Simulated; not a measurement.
ScAs₄Ge₂:
```xyz
7
Lattice="3.8433 0.0000 0.0000 -1.9217 3.3284 0.0000 0.0000 0.0000 47.0000" Properties=species:S:1:pos:R:3 pbc="T T F"
As     0.0000     2.2189    18.4017
Ge     1.9217     1.1095    19.5313
As     1.9217     1.1095    21.9454
Sc     0.0000     0.0000    23.5000
As     0.0000     2.2189    25.0546
Ge     0.0000     2.2189    27.4687
As     1.9217     1.1095    28.5983
```
Free-standing layer in the xy plane with vacuum along z and no interaction between images.

Relaxed with PBE.

**Question.** Decompose the optical modes at Γ and say which are infrared and Raman allowed.

**Answer.** Point group -3m: 3A1g + 3A2u + 3Eg + 3Eu. Infrared: A2u, Eu. Raman: A1g, Eg.

**Question.** Assign frequencies (DFPT, plane-wave PAW PBE).

**Answer.** Eg 31, Eu 52, A1g 76, Eg 108, A2u 154, A1g 212, A2u 228, Eu 231, Eg 241, Eu 242, A2u 290, A1g 293 cm⁻¹.

Space group P-3m1 (MA2Z4 (octahedral core, outer Z over the far inner Z)-type). The layer was typed in or built on a layer type; whether it exists free-standing was not checked. The cell was relaxed with PBE under the symmetry of its start; whether a distortion lowers the energy is not shown. The workflow began spin-polarised and lost its moments. The result is for the non-magnetic state; with one Sc atom in the cell, antiferromagnetic order between Sc atoms was not within reach. As this level gives no gap, phonon frequencies hold no LO–TO term and depend on the k-mesh and smearing (Fermi–Dirac, 0.1 eV here).

Potentials: the later of the program's two PAW sets.
